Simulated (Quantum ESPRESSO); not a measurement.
Field gradients of K$_{2}$GeF$_{6}$ from the PAW reconstruction of the field gradient on a scalar-relativistic PBE ground state (a modified build of Quantum ESPRESSO, JTH datasets). The input of pw.x:

```
&CONTROL
  calculation = 'scf'
  prefix = 'x'
  pseudo_dir = './pseudo'
  outdir = './out'
  tprnfor = .true.
/
&SYSTEM
  ibrav = 0
  nat = 9
  ntyp = 3
  ecutwfc = 45
  ecutrho = 180
  occupations = 'fixed'
  nbnd = 41
/
&ELECTRONS
  conv_thr = 1e-11
/
ATOMIC_SPECIES
K 39.098 K.GGA_PBE-JTH.UPF
Ge 72.630 Ge.GGA_PBE-JTH.UPF
F 18.998 F.GGA_PBE-JTH.UPF
CELL_PARAMETERS angstrom
    5.605790195600     0.000000000000     0.000000000000
   -2.802895097800     4.854756717675     0.000000000000
    0.000000000000     0.000000000000     4.607660000000
ATOMIC_POSITIONS crystal
K      0.333333000000     0.666667000000     0.701120000000
K      0.666666333333     0.333333666667     0.298880000000
Ge    -0.000000333333     0.000000333333     0.000000000000
F      0.845379666667     0.154620333333     0.780060000000
F      0.154619666667     0.845380333333     0.219940000000
F      0.845379666667     0.690760333333     0.780060000000
F      0.154619666667     0.309240333333     0.219940000000
F      0.309239666667     0.154620333333     0.780060000000
F      0.690759666667     0.845380333333     0.219940000000
K_POINTS automatic
5 5 5 0 0 0
```
Geometry: a computed entry of the Materials Project; it was not checked against measured cells. It is K2GeF6 in P-3m1; whether this form has been observed was not checked. Stability against distortions was not tested. Forces on the atoms reach 0.31 eV/Å at this level.

Vzz is the sum of three terms, each taken along its main axis: the smooth valence density, the ions (nucleus and frozen core) with the augmentation charges of all other spheres, and the all-electron minus smooth density in the atom's own sphere. The split hangs on the datasets.  Cores are frozen. Against all-electron runs on small test molecules, this scheme's |Vzz| missed by +10 % on K, −6 to +4 % (−29 % in KF) on F. Ge had no test against all-electron runs.

```csv
site,smooth valence density,ions and other spheres,own sphere,Vzz (a.u.)
"K (atoms 1, 2)",0.042,-0.041,…,…
Ge (atom 3),0.052,-0.049,…,…
"F (atoms 4, 5, 6, 7, 8, 9)",-0.068,0.316,…,…
```

Q: Some entries are withheld; supply them.

A: 
- K (atoms 1, 2), own sphere: 0.033
- K (atoms 1, 2), Vzz (a.u.): 0.035
- Ge (atom 3), own sphere: 0.105
- Ge (atom 3), Vzz (a.u.): 0.108
- F (atoms 4, 5, 6, 7, 8, 9), own sphere: 1.162
- F (atoms 4, 5, 6, 7, 8, 9), Vzz (a.u.): 1.410
